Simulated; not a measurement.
Ga:
```cif
data_Ga8
_chemical_formula_sum 'Ga8'
_space_group_name_H-M_alt 'Cmcm'
_space_group_IT_number 63
_space_group_name_Hall '-C 2c 2'
_cell_length_a 7.65417
_cell_length_b 4.56967
_cell_length_c 4.54470
_cell_angle_alpha 90.000
_cell_angle_beta 90.000
_cell_angle_gamma 90.000
loop_
_space_group_symop_operation_xyz
  'x, y, z'
  '-x, -y, -z'
  '-x, -y, z+1/2'
  'x, y, -z+1/2'
  'x, -y, -z'
  '-x, y, z'
  '-x, y, -z+1/2'
  'x, -y, z+1/2'
  'x+1/2, y+1/2, z'
  '-x+1/2, -y+1/2, -z'
  '-x+1/2, -y+1/2, z+1/2'
  'x+1/2, y+1/2, -z+1/2'
  'x+1/2, -y+1/2, -z'
  '-x+1/2, y+1/2, z'
  '-x+1/2, y+1/2, -z+1/2'
  'x+1/2, -y+1/2, z+1/2'
loop_
_atom_site_label
_atom_site_type_symbol
_atom_site_symmetry_multiplicity
_atom_site_Wyckoff_symbol
_atom_site_fract_x
_atom_site_fract_y
_atom_site_fract_z
_atom_site_occupancy
Ga1 Ga 8 g 0.16209 0.17255 0.25000 1
```
(The calculation used a cell of 4 atoms; values per cell refer to that cell.)

Relaxed with PBEsol.

### Question
Decompose the optical modes at the zone centre into irreducible representations, and say which are infrared and Raman allowed.

### Answer
Point group mmm: Γ_opt = 2Ag + Au + 2B1g + B2g + B2u + B3g + B3u. Infrared: B2u, B3u. Raman: Ag, B1g, B2g, B3g.

### Question
Assign frequencies (DFPT, PBEsol (plane waves, PAW)).

### Answer
B1g 66, Au 73, Ag 88, B2g 91, B1g 156, B3g 184, B3u 189, B2u 215, Ag 243 cm⁻¹.

Subscripts of B labels follow the axes of the standard setting.

The workflow started from a Materials Project entry (that database holds measured and hypothetical structures alike); the Crystallography Open Database files this formula in space group No. 63, but the cells were not matched. It is not the phase usual at ambient conditions (space group No. 64). Symmetry was held in the PBEsol relaxation; of distortions, only those at the zone centre were tested. As this level gives no gap, phonon frequencies hold no LO–TO term and depend on the k-mesh and smearing (Fermi–Dirac, 0.1 eV here).

Potentials: the earlier of the program's two PAW sets. The files were generated under PBE; for other functionals the program regenerates the frozen cores, and for LDA and PBEsol the local potential too.
